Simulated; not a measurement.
In HSE06 (plane waves, PAW), AlN in the rock salt structure (Fm-3m) relaxes to a = 4.030 Å. Al has 6 nearest neighbours from 2.02 Å (octahedral); N has 6 nearest neighbours from 2.02 Å (octahedral).

It is gapped at this level: 6.14 eV (indirect). The valence maximum lies at Γ and the conduction minimum at X (3 equivalent valleys).

The bulk modulus is 280 GPa. Bader charges are Al +2.53, N -2.53 e.

This is a known high-pressure phase of the composition, computed here at zero pressure and temperature. The HSE06 relaxation kept the symmetry of its start; whether a distortion lowers the energy is not shown. The hybrid was solved on a 9×9×9 k-mesh and along the band path; no separate search for band edges away from these points was made.

Potentials: the later of the program's two PAW sets.
